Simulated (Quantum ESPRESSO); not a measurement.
Quadrupole interaction in CaBr2 (changed cell)

```xyz
6
Lattice="6.6550 0.0000 0.0000 0.0000 6.9055 0.0000 0.0000 0.0000 4.3658" Properties=species:S:1:pos:R:3 pbc="T T T"
Ca     0.0000     0.0000     0.0000
Ca     3.3275     3.4528     2.1829
Br     1.8607     2.2324     0.0000
Br     4.7942     4.6731     0.0000
Br     5.1882     1.2203     2.1829
Br     1.4668     5.6852     2.1829
```
The cell was made here from a computed Materials Project entry: Br3 and its equivalents moved by 0.04 Å along (0.69, -0.72, 0.00), space group kept. The parent is CaBr2 in Pnnm; whether this form has been observed was not checked. Stability against distortions was not tested.

Principal values are ordered |Vxx| ≤ |Vyy| ≤ |Vzz|, η = (Vxx − Vyy)/Vzz, and C_Q = eQVzz/h is given by its size. Cores are frozen. Against all-electron runs on small test molecules, this scheme's |Vzz| missed by −5 % on Br. Ca had no test against all-electron runs.

Quadrupole moments taken as inputs (sizes, barn, from the tables of PySCF and pymatgen): ⁴³Ca 0.0408, ⁷⁹Br 0.313.

Question: What do the calculations give at each independent site (field gradients by the PAW reconstruction of the field gradient on a scalar-relativistic PBE ground state (a modified build of Quantum ESPRESSO, JTH datasets), 20 Ha, k-mesh 4×4×5 through Γ)?

Answer: 
| site | site symmetry | Vzz (a.u.) | η_Q | ∣C_Q∣ (MHz) |
|---|---|---|---|---|
| Ca (atoms 1, 2) | 2/m | -0.065 | 0.25 | 0.63 (⁴³Ca) |
| Br (atoms 3, 4, 5, 6) | m | -1.207 | 0.50 | 88.8 (⁷⁹Br) |
